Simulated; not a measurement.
CdSiP$_{2}$:
```cif
data_Cd4P8Si4
_chemical_formula_sum 'Cd4 Si4 P8'
_space_group_name_H-M_alt 'I-42d'
_space_group_IT_number 122
_space_group_name_Hall 'I -4 2bw'
_cell_length_a 5.64411
_cell_length_b 5.64411
_cell_length_c 10.49973
_cell_angle_alpha 90.000
_cell_angle_beta 90.000
_cell_angle_gamma 90.000
loop_
_atom_site_label
_atom_site_type_symbol
_atom_site_symmetry_multiplicity
_atom_site_Wyckoff_symbol
_atom_site_fract_x
_atom_site_fract_y
_atom_site_fract_z
_atom_site_occupancy
Cd1 Cd 4 a 0.00000 0.00000 0.00000 1
Si1 Si 4 b 0.00000 0.00000 0.50000 1
P1 P 8 d 0.25000 0.20732 0.37500 1
```
(The calculation used a cell of 8 atoms; values per cell refer to that cell.)

Relaxed with plane-wave PAW PBEsol. Indices refer to the conventional cell of I-42d, a = b = 5.6441 Å, c = 10.4997 Å, α = β = γ = 90.00°.

### Question
Simulate the powder diffraction pattern (Cu Kα, λ = 1.54184 Å; lines above 1 %) up to 2θ = 90°.

### Answer
Simulated powder pattern, Cu Kα, λ = 1.54184 Å (kinematic, ideal powder, no thermal factors, no anomalous dispersion; the 30 strongest lines at most, above 1 %, up to 2θ = 90°):

```csv
2θ (°),d (Å),I/Imax (%),hkl
17.84,4.971,31,(101)
28.09,3.177,100,(112)
30.04,2.974,16,(103)
31.71,2.822,11,(200)
34.16,2.625,4.1,(004)
36.62,2.454,20,(211)
44.24,2.047,7.1,(213)
45.45,1.995,20,(220)
46.12,1.968,4.9,(105)
47.29,1.922,37,(204)
49.20,1.852,5.7,(301)
54.29,1.690,28,(312)
57.05,1.614,3.2,(215)
57.50,1.603,12,(116)
58.06,1.589,4.2,(224)
65.30,1.429,4.9,(323)
66.23,1.411,5.8,(400)
69.21,1.357,2.0,(411)
71.94,1.312,2.7,(008)
73.43,1.290,5.4,(332)
73.43,1.289,2.4,(217)
74.42,1.275,2.5,(413)
75.30,1.262,2.4,(420)
75.80,1.255,3.1,(325)
76.19,1.250,10,(316)
76.67,1.243,2.1,(404)
84.48,1.147,1.8,(415)
85.34,1.137,11,(424)
86.77,1.122,2.6,(431)+(501)
89.34,1.097,5.8,(228)
```

The PBEsol relaxation kept the symmetry of its start.

Potentials: the later of the program's two PAW sets.
